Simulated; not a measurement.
Input file of a DFT run on CmRuSi with the program:

```yaml
crystal:
  lattice:
    - [4.0893754178, 0.0, 0.0]
    - [-2.0446877089, 3.5415029974, 0.0]
    - [0.0, 0.0, 3.9721503788]
  atoms:
    - { symbol: Cm, position: [0.0, 0.0, 0.0], spin: 7.27 }
    - { symbol: Ru, position: [0.6666666667, 0.3333333333, 0.5] }
    - { symbol: Si, position: [0.3333333333, 0.6666666667, 0.5] }
basis:
  ecutwfc: 420
  ecutrho_ratio: 4
kpoints:
  mp_grid: { grid: [10, 10, 8] }
hamiltonian:
  xc: pbesol
scf:
  occupations: { method: gaussian, width: 0.05 }
output:
  forces: true
  stress: true
  eigenvalues: true
  populations: true
magnetization:
  spin_polarized: true
relax:
  f_tol: 0.01
  max_steps: 40
  cell: { stress_tol: 0.1, fix: [volume] }
```

The cell came from substitution into a structure type; whether the compound takes it is for experiment to say.

The output:

```
Pseudopotentials: kind: paw
Pseudopotential: Cm, paw, valence charge 18, recommended cutoff 420 eV (normal), Cm.paw
Pseudopotential: Ru, paw, valence charge 16, recommended cutoff 420 eV (normal), Ru.paw
Pseudopotential: Si, paw, valence charge 4, recommended cutoff 420 eV (normal), Si.paw
Crystal: 3 atoms, lattice volume = 57.527 Å³
Basis set: ecut = 420 eV, 1117 PW (Γ), exchange–correlation on 60×60×54 points (8 copies of the dense FFT grid, shifted against one another)
Bands: 28, of which v1, the nominal top of the filled ones, is band 19 counted from 1 (18 counted from 0)
Symmetry: 12 space group operations
Space group: P-6m2 (ITA 187), of the structure as read, at distance tolerance 3.9e-5 Å
Magnetic group: BNS 187.209 (UNI 1439), of the structure as read, at distance tolerance 3.9e-5 Å
k-points: 70 of 800 (time reversal used)
Initial density: superposition of atomic densities (chi_scale 0.1, normalization cell, long waves kept (reshape's long-wave potential 0.00 eV rms))
Starting moments: Σ|m| = 7.27 μB on 1 of 3 sites
Initial wavefunctions: pseudopotential atomic-orbital guess
Functional: x = pbesol(κ = 0.804, μ = 0.12346), c = pbesol(β = 0.046)
```

SCF trace (energy estimate counted from the last row; the run made several SCF loops, for ionic steps, more bands or searches for a lower state, numbered loop.iteration):
```tsv
iteration	ΔE (eV)	density residual (eV)	M (μB)
1.1	-5.153	4.13e1	6.653
1.2	-0.119	1.63e0	6.756
1.3	0.030	1.91e-1	6.805
1.4	-2.7e-03	4.14e-2	6.795
1.5	1.3e-03	1.02e-2	6.800
1.6	0.000	3.28e-3	6.803
1.7	6.9e-05	6.06e-5	6.805
1.8	6.4e-05	2.87e-5	6.804
1.9	6.6e-05	5.87e-6	6.804
1.10	6.7e-05	7.60e-8	6.804
1.11	6.6e-05	5.94e-8	6.804
2.1	2.0e-06	1.61e-5	6.802
2.2	0.000	4.80e-6	6.802
…	…	…	…
3.2	0.000	1.54e-9	6.802
3.3	0.000	5.11e-10	6.802
3.4	0.000	1.26e-10	6.802
3.5	0.000	2.20e-11	6.802
```

```
SCF converged after 5 iterations
Magnetization: 6.8022 μB (22.4011 up, 15.5989 down)
Absolute magnetization: 6.9186 μB (∫|ρ↑−ρ↓|, with the PAW one-centre terms)
Per-site moments (μB) at R_I (Å): [(6.61035, 1.27249), (-0.00867, 0.97448), (-0.02700, 0.97448)]
Free energy (F): -22433.317466 eV
E sigma→0 (E₀):  -22433.316355 eV
Entropy (-TS):   -0.002221 eV (-0.740 meV/atom)
Fermi energy:    15.872340 eV
--- Forces (eV/Å), atoms counted from 1 ---
  atom   1  Cm     0.00000000     0.00000000     0.00000000
  atom   2  Ru     0.00000000     0.00000000     0.00000000
  atom   3  Si     0.00000000     0.00000000     0.00000000
--- Stress (GPa, compression-positive) ---
       -0.005643       0.000000       0.000000
        0.000000      -0.005643       0.000000
        0.000000       0.000000      -0.094246
  P = ⅓ Tr σ = -0.0352 GPa (-0.352 kbar)
--- Relaxed structure (2 steps of the walk, 2 accepted, 1 SCFs on fresh bases) ---
  F+E_penalty+E_count = -22433.31746587 eV   max|allowed force component| = 1.234e-16 eV/Å   (the final SCF, on the basis selected at the relaxed cell)
  cell:  # Å, volume = 57.5268 Å³
    - [4.09177, 0.00000, 0.0]
    - [-2.04589, 3.54358, 0.0]
    - [0.0, 0.0, 3.96750]
  atoms:
    - { symbol: Cm, position: [0.00000, 0.00000, 0.0] }
    - { symbol: Ru, position: [0.66667, 0.33333, 0.5] }
    - { symbol: Si, position: [0.33333, 0.66667, 0.5] }
--- Löwdin populations: 3 sites ---
  site symbol       q [e]    m [muB]
     0     Cm     17.9607     6.8989
     1     Ru     16.0156    -0.0233
     2     Si      3.8866    -0.0767
```

In short (PBEsol): energy lowered by 0.0 meV/atom, pressure 0.0 GPa, gap on the mesh zero (metallic), site spin moments Cm 6.61 μB.

Total energies depend on the potentials used, so only differences within one code and one set of settings carry meaning.

Without a U the 5f levels of Cm lie too near the Fermi level, so their share of the states there, and what hangs on it, is overstated. Scalar-relativistic only: spin–orbit splittings of the heavy atoms' levels are missing. Site moments are of spin, integrated over atomic spheres. Only parallel moments were tried, so the real magnetic order may be another.

Timing: of two timed runs behind this (inputs of 3 atoms), the shorter took 29 s of wall time and the longer 40 s, on 4 threads (processor not recorded). For example: PBEsol fixed-volume relaxation, 40 s. The program was a development build.
